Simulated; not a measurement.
A run. Input:

Input:
```yaml
crystal:
  lattice:
    - [0.0, 3.2065452337, 3.2065452337]
    - [3.2065452337, 0.0, 3.2065452337]
    - [3.2065452337, 3.2065452337, 0.0]
  atoms:
    - { symbol: Co, position: [0.75, 0.75, 0.75] }
    - { symbol: Co, position: [0.5, 0.5, 0.5] }
    - { symbol: Co, position: [0.125, 0.125, 0.625] }
    - { symbol: Co, position: [0.125, 0.625, 0.125] }
    - { symbol: Co, position: [0.125, 0.125, 0.125] }
    - { symbol: Co, position: [0.625, 0.125, 0.125] }
kpoints:
  mp_grid: { grid: [11, 11, 11] }
  band_path:
    path:
      - [[0.0, 0.0, 0.0], [0.5, 0.0, 0.5], [0.625, 0.25, 0.625]]  # Γ-X-U
      - [[0.375, 0.375, 0.75], [0.0, 0.0, 0.0], [0.5, 0.5, 0.5], [0.5, 0.25, 0.75], [0.5, 0.0, 0.5]]  # K-Γ-L-W-X
    npoints: 18
basis: { xc_grid: 2 }
hamiltonian:
  xc: pbesol
  pseudopotentials: { paw: { folder: ./paw }, kind: paw }
magnetization: { spin_polarized: true }
scf:
  n_extra_bands: 18
  convergence: { dr2_threshold: 0.0000000001 }
  occupations: { method: gaussian, width: 0.1 }
checkpoint: { write: metal.run }
output:
  forces: true
  stress: true
  eigenvalues: true
  cutoff_correction: 700 eV
  dos:
    e_range: [-15.0, 12.0]
    de: 0.05
    nscf_kmesh: { grid: [17, 17, 17] }
    projected: { site_lists: { cell: [Co] } }
```

Output (shortened):

```
Pseudopotential: Co, paw, valence charge 17
Functional definition: PBEsol
Crystal: 6 atoms, lattice volume = 65.939 Å³
Basis set: ecut = 420 eV, 1243 PW (Γ), exchange–correlation on 64×64×64 points (8 copies of the dense FFT grid, shifted against one another)
Bands: 69, of which v1, the nominal top of the filled ones, is band 51 counted from 1 (50 counted from 0)
Symmetry: 48 space group operations
Space group: Fd-3m (ITA 227), of the structure as read, at distance tolerance 4.0e-5 Å
k-points: 56 of 1331
SCF iter   1: F=—  HF=-30554.799045 eV  |F-HF|=—  |Δ(HF+E_count)|=         —  Δρ=1.09e-1 (↑2.32e-2 ↓1.09e-1)  dr2=6.33e0  dr2_m=1.65e0  M=11.132 μB ∫|m|=11.437 μB  β_m=0.30  ethr=3.10e-3  ⟨swp⟩=5.5  Hψ=26509  notcnv=0  defer=44
Mixer restart at iter 1: flushing history
preconditioner: auto → Kerker (q_TF=auto, 2.934 Å⁻¹)
spin=Collinear: Kerker preconditioning applied to the charge; magnetization (m = ρ↑ − ρ↓) channel mixes plain (no charge-response kernel on spin).
SCF iter   2: F=—  HF=-30552.361124 eV  |F-HF|=—  |Δ(HF+E_count)|=    2.44e0  Δρ=4.88e-2 (↑4.23e-2 ↓4.88e-2)  dr2=8.36e-1  dr2_m=1.09e0  M=11.154 μB ∫|m|=11.575 μB  β_m=0.39  ethr=3.10e-3  ⟨swp⟩=3.0  Hψ=13558  notcnv=0  defer=836
SCF iter   3: F=—  HF=-30554.342988 eV  |F-HF|=—  |Δ(HF+E_count)|=    1.98e0  Δρ=3.34e-2 (↑3.34e-2 ↓1.64e-2)  dr2=5.62e-1  dr2_m=2.65e-1  M=10.877 μB ∫|m|=11.431 μB  β_m=0.64  ethr=8.19e-4  ⟨swp⟩=2.5  Hψ=9303  notcnv=0  defer=835
SCF iter   4: F=—  HF=-30556.221184 eV  |F-HF|=—  |Δ(HF+E_count)|=    1.88e0  Δρ=2.77e-2 (↑2.77e-2 ↓1.63e-2)  dr2=8.85e-1  dr2_m=2.86e-2  M=10.533 μB ∫|m|=11.224 μB  β_m=0.79  ethr=5.51e-4  ⟨swp⟩=2.8  Hψ=10760  notcnv=0  defer=871
SCF iter   5: F=—  HF=-30556.659876 eV  |F-HF|=—  |Δ(HF+E_count)|=   4.39e-1  Δρ=2.62e-2 (↑1.53e-2 ↓2.62e-2)  dr2=5.73e-1  dr2_m=5.64e-2  M=10.334 μB ∫|m|=11.084 μB  β_m=0.54  ethr=5.51e-4  ⟨swp⟩=3.0  Hψ=13181  notcnv=0  defer=875
SCF iter   6: F=—  HF=-30556.614766 eV  |F-HF|=—  |Δ(HF+E_count)|=   4.51e-2  Δρ=9.83e-3 (↑4.58e-3 ↓9.83e-3)  dr2=3.62e-2  dr2_m=2.30e-2  M=10.302 μB ∫|m|=11.068 μB  β_m=0.74  ethr=5.51e-4  ⟨swp⟩=2.9  Hψ=12101  notcnv=0  defer=904
SCF iter   7: F=—  HF=-30556.619618 eV  |F-HF|=—  |Δ(HF+E_count)|=   4.85e-3  Δρ=6.70e-3 (↑6.61e-3 ↓6.70e-3)  dr2=3.48e-2  dr2_m=2.18e-2  M=10.272 μB ∫|m|=11.087 μB  β_m=0.66  ethr=3.55e-5  ⟨swp⟩=2.0  Hψ=12303  notcnv=0  defer=913
SCF iter   8: F=—  HF=-30556.619061 eV  |F-HF|=—  |Δ(HF+E_count)|=   5.58e-4  Δρ=1.50e-3 (↑5.08e-4 ↓1.50e-3)  dr2=1.15e-3  dr2_m=3.40e-4  M=10.325 μB ∫|m|=11.107 μB  β_m=0.83  ethr=3.41e-5  ⟨swp⟩=1.5  Hψ=9444  notcnv=0  defer=913
SCF iter  17: F=-30556.621162 eV  HF=-30556.621162 eV  |F-HF|=2.18e-11  |Δ(HF+E_count)|=  7.28e-12  Δρ=1.36e-7 (↑7.13e-8 ↓1.36e-7)  dr2=1.53e-11  dr2_m=1.69e-12  M=10.304 μB ∫|m|=11.090 μB  ethr=1.00e-12  ⟨swp⟩=9.1  Hψ=39454  notcnv=0
SCF 1 converged in 17 iterations: F = -30556.621162 eV  dr2 = 1.53e-11
NSCF: frozen V_eff on 110 k-points
NSCF: frozen V_eff on 165 k-points
SCF converged after 17 iterations
Magnetization: 10.3042 μB (56.1521 up, 45.8479 down)
Absolute magnetization: 11.1001 μB (∫|ρ↑−ρ↓|, with the PAW one-centre terms)
Spin contamination: 0.1496 ħ² per cell (⟨S²⟩ above its minimum at these occupations)
Per-site moments (μB) at R_I (Å): [(1.8199117500886153, 1.0967248270156786), (1.8199117500886142, 1.0967248270156784), (1.7487776920057536, 0.9352900750589024), (1.748777692005752, 0.9352900750589024), (1.748777692005753, 0.9352900750589024), …
Free energy (F): -30556.621162 eV
Harris-Foulkes:  -30556.621162 eV  (|F-HF|=2.18e-11)
Internal energy: -30556.585481 eV  (E = F + TS)
E sigma→0 (E₀):  -30556.603321 eV
Entropy (-TS):   -0.035681 eV (-5.947 meV/atom)
Estimated correction to a cutoff of 700 eV: -0.018136 eV
Fermi energy:    18.570375 eV
--- Per-component energies (eV) ---
  E_band       = -1504.548399
  E_kinetic    = 1752.305031
  E_local      = -16358.383440  (includes V_loc(G=0)·N_el)
  E_nonlocal   = 2616.767572
  E_hartree    = 7254.947265
  E_xc         = -550.939893
  E_vxc        = -711.685326  (∫ρ·V_xc dr)
  E_paw        = -9229.726177  (= ΣΔE_a)
  E_vpaw       = -3313.445930  (= ΣTr[D̂ρ^β])
  E_aug_tail   = -0.000172  (compensation charges beyond the density's cutoff)
  E_ewald      = -16042.686185
  E_core_change = 1.130518  (= ΣΔE_core)
  E_smearing   = -0.035681  (= −TS)
  E_closure    = 0.000000  (closes the sum)
  Σ components = -30556.621162   (vs F -30556.621162, Δ=0.00e0)
  [band-id]    e_kinetic+e_local+e_nonlocal+2·e_hartree+e_vxc+e_vpaw+e_augmentation_tail = -1504.547735   (vs E_band -1504.548399, Δ=6.64e-4)
--- Forces (eV/Å), atoms counted from 1 ---
  atom   1  Co     0.00000000     0.00000000     0.00000000
  atom   2  Co     0.00000000     0.00000000     0.00000000
  atom   3  Co     0.00000000     0.00000000     0.00000000
  atom   4  Co     0.00000000     0.00000000     0.00000000
  atom   5  Co     0.00000000     0.00000000     0.00000000
  atom   6  Co     0.00000000     0.00000000     0.00000000
  max |Σ_I F_I| component: 2.31e-18 eV/Å
--- Stress (GPa, compression-positive) ---
        0.000637       0.000000       0.000000
        0.000000       0.000637       0.000000
        0.000000       0.000000       0.000637
  P = ⅓ Tr σ = 0.0006 GPa (0.006 kbar)
--- Band table (eV; the first three rows and the last of 112) ---
  k-point 0 ↑: bands = ["-77.7017", "-77.5848", "-77.5848", "-77.5848", "-77.3807", "-77.3736", "-41.4925", "-41.2062", "-41.2062", "-41.2062", "-41.1134", "-41.1134", "-40.8814", "-40.8814", "-40.8814", "-40.7976", "-40.7976", "-40.7976", "-40.7854", …
  k-point 1 ↑: bands = ["-77.6999", "-77.5866", "-77.5848", "-77.5848", "-77.3806", "-77.3737", "-41.4836", "-41.2034", "-41.2022", "-41.2022", "-41.1119", "-41.1119", "-40.8858", "-40.8858", "-40.8814", "-40.8072", "-40.7989", "-40.7989", "-40.7845", …
  k-point 2 ↑: bands = ["-77.6948", "-77.5917", "-77.5849", "-77.5849", "-77.3804", "-77.3740", "-41.4590", "-41.1940", "-41.1917", "-41.1917", "-41.1062", "-41.1062", "-40.8994", "-40.8994", "-40.8814", "-40.8361", "-40.8014", "-40.8014", "-40.7822", …
  k-point 55 ↓: bands = ["-75.5177", "-75.5063", "-75.4503", "-75.4502", "-75.1959", "-75.1952", "-39.2680", "-39.2125", "-39.0311", "-39.0210", "-38.9683", "-38.9517", "-38.9151", "-38.9087", "-38.8201", "-38.8118", "-38.7996", "-38.7732", "-38.6563", …
```

Cost: around 90 core-seconds (rough) on shared cores.

The workflow started from a Materials Project entry (that database holds measured and hypothetical structures alike); the Crystallography Open Database copy checked does not list it. It is not the phase usual at ambient conditions (space group No. 194). Symmetry was held in the PBEsol relaxation; its stability against distortions is not shown here. The run started spin-polarised, with a moment set on each site (left out of the input above). The final state is ferromagnetic, chosen from 4 collinear starts compared on coarse meshes (ties went to the first, and starts can fall back to one state), not a proven ground state.

Potentials: the earlier of the program's two PAW sets. The files were generated under PBE; for other functionals the program regenerates the frozen cores, and for LDA and PBEsol the local potential too.

The program is a plane-wave DFT code.
